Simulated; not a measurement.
Input:

Input:
```yaml
crystal:
  lattice:
    - [3.2822674379, 0.0, 0.0]
    - [-1.641133719, 2.8425269833, 0.0]
    - [0.0, 0.0, 11.1163613702]
  atoms:
    - { symbol: In, position: [0.0, 0.0, 0.0] }
    - { symbol: In, position: [0.0, 0.0, 0.5] }
    - { symbol: In, position: [0.3333333333, 0.6666666667, 0.25] }
    - { symbol: In, position: [0.6666666667, 0.3333333333, 0.75] }
kpoints:
  mp_grid: { grid: [14, 14, 4] }
  band_path:
    path:
      - [[0.0, 0.0, 0.0], [0.5, 0.0, 0.0], [0.3333333333, 0.3333333333, 0.0], [0.0, 0.0, 0.0], [0.0, 0.0, 0.5], [0.5, 0.0, 0.5], [0.3333333333, 0.3333333333, 0.5], [0.0, 0.0, 0.5]]  # Γ-M-K-Γ-A-L-H-A
      - [[0.5, 0.0, 0.5], [0.5, 0.0, 0.0]]  # L-M
      - [[0.3333333333, 0.3333333333, 0.5], [0.3333333333, 0.3333333333, 0.0]]  # H-K
    npoints: 12
hamiltonian:
  xc: r2scan
  dispersion: d4
  pseudopotentials: { kind: paw }
scf:
  n_extra_bands: 8
  convergence: { dr2_threshold: 0.0000000001 }
  occupations: { method: gaussian, width: 0.1 }
checkpoint: { write: metal.run }
output:
  forces: true
  stress: true
  eigenvalues: true
  cutoff_correction: 700 eV
  dos:
    e_range: [-15.0, 12.0]
    de: 0.05
    nscf_kmesh: { grid: [22, 22, 6] }
    projected: { site_lists: { cell: [In] } }
```

Output (shortened):

```
Pseudopotential: In, paw, valence charge 13
Functional definition: r2SCAN
Crystal: 4 atoms, lattice volume = 103.715 Å³
Basis set: ecut = 500 eV, 2579 PW (Γ), exchange–correlation on 96×96×360 points (64 copies of the dense FFT grid, shifted against one another)
Bands: 34, of which v1, the nominal top of the filled ones, is band 26 counted from 1 (25 counted from 0)
Symmetry: 24 space group operations
Space group: P63/mmc (ITA 194), of the structure as read, at distance tolerance 4.7e-5 Å
k-points: 72 of 784
SCF iter   1: F=—  HF=-22447.708233 eV  |F-HF|=—  |Δ(HF+E_count)|=         —  Δρ=8.16e-3  dr2=3.74e-2  dr2_τ=5.44e-3  ethr=1.77e-3  ⟨swp⟩=6.9  Hψ=11204  notcnv=0  defer=17
preconditioner: auto → Kerker (q_TF=auto, 2.432 Å⁻¹)
SCF iter   2: F=—  HF=-22447.725148 eV  |F-HF|=—  |Δ(HF+E_count)|=   1.69e-2  Δρ=3.50e-3  dr2=7.07e-3  dr2_τ=3.11e-4  ethr=7.19e-5  ⟨swp⟩=2.7  Hψ=5086  notcnv=0  defer=153
SCF iter   3: F=—  HF=-22447.725298 eV  |F-HF|=—  |Δ(HF+E_count)|=   1.51e-4  Δρ=7.78e-4  dr2=5.22e-4  dr2_τ=6.92e-6  ethr=1.36e-5  ⟨swp⟩=2.9  Hψ=4171  notcnv=0  defer=153
SCF iter   4: F=—  HF=-22447.725686 eV  |F-HF|=—  |Δ(HF+E_count)|=   3.88e-4  Δρ=2.43e-4  dr2=7.11e-5  dr2_τ=6.81e-7  ethr=1.00e-6  ⟨swp⟩=2.8  Hψ=4219  notcnv=0  defer=153
SCF iter   5: F=—  HF=-22447.725750 eV  |F-HF|=—  |Δ(HF+E_count)|=   6.40e-5  Δρ=6.59e-5  dr2=4.35e-6  dr2_τ=9.80e-8  ethr=1.37e-7  ⟨swp⟩=2.2  Hψ=4159  notcnv=0  defer=153
SCF iter   6: F=—  HF=-22447.725751 eV  |F-HF|=—  |Δ(HF+E_count)|=   1.13e-6  Δρ=1.92e-5  dr2=3.43e-7  dr2_τ=3.31e-9  ethr=8.36e-9  ⟨swp⟩=2.0  Hψ=4129  notcnv=0  defer=153
SCF iter   7: F=—  HF=-22447.725752 eV  |F-HF|=—  |Δ(HF+E_count)|=   3.19e-7  Δρ=8.03e-6  dr2=5.19e-8  dr2_τ=6.38e-10  ethr=6.60e-10  ⟨swp⟩=3.0  Hψ=4252  notcnv=0  defer=153
SCF iter   8: F=—  HF=-22447.725752 eV  |F-HF|=—  |Δ(HF+E_count)|=   4.62e-8  Δρ=1.63e-6  dr2=3.00e-9  dr2_τ=6.30e-11  ethr=9.98e-11  ⟨swp⟩=2.3  Hψ=4060  notcnv=0  defer=153
SCF iter   9: F=-22447.725752 eV  HF=-22447.725752 eV  |F-HF|=1.38e-10  |Δ(HF+E_count)|=   4.49e-9  Δρ=2.57e-7  dr2=8.65e-11  dr2_τ=1.24e-12  ethr=1.00e-12  ⟨swp⟩=8.8  Hψ=12054  notcnv=0
SCF 1 converged in 9 iterations: F = -22447.725752 eV  dr2 = 8.65e-11
NSCF: frozen V_eff on 111 k-points
NSCF: frozen V_eff on 208 k-points
SCF converged after 9 iterations
Free energy (F): -22447.725752 eV
Harris-Foulkes:  -22447.725752 eV  (|F-HF|=1.38e-10)
Internal energy: -22447.718731 eV  (E = F + TS)
E sigma→0 (E₀):  -22447.722242 eV
Entropy (-TS):   -0.007020 eV (-1.755 meV/atom)
Estimated correction to a cutoff of 700 eV: -0.001852 eV
Fermi energy:    10.398726 eV
--- Per-component energies (eV) ---
  E_band       = -117.460067
  E_kinetic    = 965.532205
  E_local      = -4287.834059  (includes V_loc(G=0)·N_el)
  E_nonlocal   = 1466.318929
  E_hartree    = 1685.695590
  E_xc         = -806.404343
  E_vxc        = -431.022821  (∫ρ·V_xc dr)
  E_paw        = -16725.891751  (= ΣΔE_a)
  E_vpaw       = -1232.470088  (= ΣTr[D̂ρ^β])
  E_aug_tail   = 0.000031  (compensation charges beyond the density's cutoff)
  E_vtau       = 30.624489  (kinetic-family band-sum trace: ∫τ·v_τ [+ j·A + Jᵃ·Aᵃ] dr)
  E_ewald      = -4748.532634
  E_disp       = -0.464882  (pairwise vdW)
  E_core_change = 3.862183  (= ΣΔE_core)
  E_smearing   = -0.007020  (= −TS)
  E_closure    =  0.000000  (closes the sum)
  Σ components = -22447.725752   (vs F -22447.725752, Δ=0.00e0)
  [band-id]    e_kinetic+e_local+e_nonlocal+2·e_hartree+e_vxc+e_vpaw+e_augmentation_tail+e_vtau = -117.460135   (vs E_band -117.460067, Δ=-6.81e-5)
--- Forces (eV/Å), atoms counted from 1 ---
  atom   1  In     0.00000000     0.00000000     0.00000000
  atom   2  In     0.00000000     0.00000000     0.00000000
  atom   3  In     0.00000000     0.00000000     0.00000000
  atom   4  In     0.00000000     0.00000000     0.00000000
  max |Σ_I F_I| component: 4.63e-17 eV/Å
--- Stress (GPa, compression-positive) ---
        0.001509       0.000000       0.000000
        0.000000       0.001509       0.000000
        0.000000       0.000000      -0.001752
  P = ⅓ Tr σ = 0.0004 GPa (0.004 kbar)
--- Band table (eV; the first three rows and the last of 72) ---
  k-point 0: bands = ["-5.0370", "-5.0114", "-4.9839", "-4.9764", "-4.9455", "-4.9455", "-4.9344", "-4.9344", "-4.9099", "-4.9099", "-4.8972", "-4.8972", "-4.7864", "-4.7864", "-4.6994", "-4.6994", "-4.6989", "-4.6989", "-4.6119", "-4.6119", "0.2364", …
  k-point 1: bands = ["-5.0339", "-5.0164", "-4.9815", "-4.9767", "-4.9421", "-4.9421", "-4.9331", "-4.9331", "-4.9120", "-4.9120", "-4.9021", "-4.9021", "-4.7781", "-4.7781", "-4.7302", "-4.7302", "-4.6671", "-4.6671", "-4.6189", "-4.6189", "0.3230", …
  k-point 2: bands = ["-5.0260", "-5.0260", "-4.9783", "-4.9783", "-4.9351", "-4.9351", "-4.9351", "-4.9351", "-4.9106", "-4.9106", "-4.9106", "-4.9106", "-4.7574", "-4.7574", "-4.7574", "-4.7574", "-4.6387", "-4.6387", "-4.6387", "-4.6387", "0.5842", …
  k-point 71: bands = ["-5.0364", "-5.0364", "-4.9572", "-4.9572", "-4.8902", "-4.8902", "-4.8829", "-4.8829", "-4.8104", "-4.8104", "-4.7889", "-4.7889", "-4.7418", "-4.7418", "-4.7200", "-4.7200", "-4.6359", "-4.6359", "-4.6037", "-4.6037", "6.9698", …
```

Cost: roughly 80 core-seconds on shared cores.

Space group P6_3/mmc (dhcp (α-La type)). The first step of the workflow began from a Materials Project structure, measured or hypothetical; the Crystallography Open Database copy checked does not list it. It is not the phase usual at ambient conditions (space group No. 139). Symmetry was held in the r²SCAN+D4 relaxation; whether a distortion lowers the energy is not shown. The pairwise dispersion correction was not fitted to metals. Scalar-relativistic: spin–orbit coupling is off unless named, which matters more the heavier the elements.

Potentials: the later of the program's two PAW sets.

The program is a plane-wave DFT code.
